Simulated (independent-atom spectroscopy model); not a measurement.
# Ion backscattering of Cr₄As₃

Material: Cr₄As₃, density 6.778 g/cm³ (from a cell in the Crystallography Open Database). Simulated ion backscattering from a thin film (Rutherford cross sections with L'Ecuyer screening, mean atomic weights, no energy loss or resonances); ideal resolution, and atoms about as light as the ion give no peak.

Conditions: 1 MeV ⁴He ions, scattering angle 150°.

| energy (keV) | assignment | relative intensity | kinematic factor | cross section (b/sr) |
| --- | --- | --- | --- | --- |
| 750 | Cr | 70.4 | 0.7498 | 3.37 |
| 819 | As | 100.0 | 0.8191 | 6.38 |

Question: How do the shares of the listed intensity compare with the atomic fractions?

Answer: As: 58.7 % of the intensity, 42.9 % of the atoms; Cr: 41.3 % of the intensity, 57.1 % of the atoms. The Rutherford cross section grows roughly as Z².
